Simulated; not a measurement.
Al2ZnSe4:
```cif
data_Al4Se8Zn2
_chemical_formula_sum 'Al4 Zn2 Se8'
_space_group_name_H-M_alt 'I-4'
_space_group_IT_number 82
_space_group_name_Hall 'I -4'
_cell_length_a 5.62639
_cell_length_b 5.62639
_cell_length_c 10.98391
_cell_angle_alpha 90.000
_cell_angle_beta 90.000
_cell_angle_gamma 90.000
loop_
_atom_site_label
_atom_site_type_symbol
_atom_site_symmetry_multiplicity
_atom_site_Wyckoff_symbol
_atom_site_fract_x
_atom_site_fract_y
_atom_site_fract_z
_atom_site_occupancy
Al1 Al 2 d 0.50000 0.00000 0.25000 1
Al2 Al 2 b 0.00000 0.00000 0.50000 1
Zn1 Zn 2 a 0.00000 0.00000 0.00000 1
Se1 Se 8 g 0.23727 0.25176 0.36800 1
```
(The calculation used a cell of 7 atoms; values per cell refer to that cell.)

Relaxed with PBE.

Question: Which orbitals make up the states near the band edges in plane-wave PAW PBE?

Answer: Top 1 eV of the valence band: Se 4p 90 %. Bottom 1 eV of the conduction band: Al 3p 25 %, Zn 4s 20 %, Se 4p 18 %, Al 3s 15 %, Se 4s 12 %, outside the projected shells 10 %. Projections are on Löwdin-orthogonalised atomic valence shells; empty p or d shells of many metals are not among them.

Question: Tabulate the density of states.

Answer: States/eV per cell of 7 atoms, in 0.25 eV bins, energy from the valence-band maximum.

```tsv
E (eV)	total	Se 4p	Zn 3d	Al 3p
-7.85	0.00	0.00	0.00	0.00
-7.60	0.00	0.00	0.00	0.00
-7.35	0.00	0.00	0.00	0.00
-7.10	0.00	0.00	0.00	0.00
-6.85	0.00	0.00	0.00	0.00
-6.60	0.00	0.00	0.00	0.00
-6.35	0.00	0.00	0.00	0.00
-6.10	11.73	0.88	10.48	0.06
-5.85	28.27	0.81	27.17	0.11
-5.60	0.00	0.00	0.00	0.00
-5.35	0.00	0.00	0.00	0.00
-5.10	4.58	2.47	0.27	0.20
-4.85	4.42	2.38	0.28	0.19
-4.60	3.73	2.11	0.15	0.22
-4.35	3.48	1.94	0.17	0.21
-4.10	2.06	1.18	0.07	0.15
-3.85	1.84	1.10	0.04	0.15
-3.60	1.96	1.22	0.04	0.18
-3.35	1.73	1.17	0.02	0.23
-3.10	4.98	3.51	0.08	1.04
-2.85	3.36	2.43	0.05	0.68
-2.60	6.72	4.93	0.09	1.24
-2.35	4.57	3.45	0.06	0.77
-2.10	5.89	4.62	0.07	0.86
-1.85	4.84	3.95	0.07	0.58
-1.60	7.20	6.09	0.11	0.66
-1.35	7.09	6.12	0.11	0.53
-1.10	5.66	4.93	0.11	0.33
-0.85	5.06	4.45	0.07	0.25
-0.60	5.09	4.52	0.06	0.25
-0.35	5.94	5.43	0.07	0.19
-0.10	5.80	5.39	0.07	0.12
0.15	0.00	0.00	0.00	0.00
0.40	0.00	0.00	0.00	0.00
0.65	0.00	0.00	0.00	0.00
0.90	0.00	0.00	0.00	0.00
1.15	0.00	0.00	0.00	0.00
1.40	0.00	0.00	0.00	0.00
1.65	0.00	0.00	0.00	0.00
1.90	0.00	0.00	0.00	0.00
2.15	0.00	0.00	0.00	0.00
2.40	0.06	0.01	0.00	0.00
2.65	0.16	0.03	0.00	0.02
2.90	0.57	0.10	0.00	0.12
3.15	1.99	0.34	0.00	0.62
3.40	3.50	0.65	0.00	1.03
3.65	4.97	1.08	0.00	1.33
3.90	7.77	1.90	0.01	1.83
4.15	5.68	1.35	0.01	1.50
4.40	3.59	0.81	0.00	1.15
4.65	3.27	0.77	0.00	1.05
4.90	3.50	0.76	0.00	1.33
5.15	4.24	0.91	0.00	1.69
5.40	4.14	0.84	0.00	1.61
5.65	5.36	1.00	0.00	1.90
5.90	4.87	0.80	0.00	1.70
6.15	3.43	0.50	0.00	1.20
6.40	6.40	0.91	0.00	2.09
6.65	6.29	0.84	0.00	1.92
6.90	5.35	0.65	0.00	1.41
```

The workflow started from a Materials Project entry (that database holds measured and hypothetical structures alike); the Crystallography Open Database files this formula in space group No. 82, but the cells were not matched. Its standing as an ambient phase is unchecked. Symmetry was held in the PBE relaxation; its stability against distortions is not shown here. Spin–orbit coupling is left out wherever it is not named.

Potentials: the later of the program's two PAW sets.
